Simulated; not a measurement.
With the unnamed program at the PBEsol level (PAW), C in the trigonal phase (R-3m; C on 6c, C on 6c) relaxes to a = 2.459 Å, c = 23.447 Å. C on 6c has 3 nearest neighbours from 1.42 Å (trigonal planar); C on 6c has 3 nearest neighbours from 1.42 Å (trigonal planar).

Electronic character: no gap, with almost no states at the Fermi level (zero-gap or semimetallic).

The workflow started from a Materials Project entry (that database holds measured and hypothetical structures alike); the Crystallography Open Database files this formula in space group No. 166, but the cells were not matched. It is not the phase usual at ambient conditions (space group No. 194, 227). Symmetry was held in the PBEsol relaxation; whether a distortion lowers the energy is not shown. A crystal of weakly bound layers computed without a dispersion correction: the cell and the soft elastic constants depend strongly on that.

Potentials: the later of the program's two PAW sets.
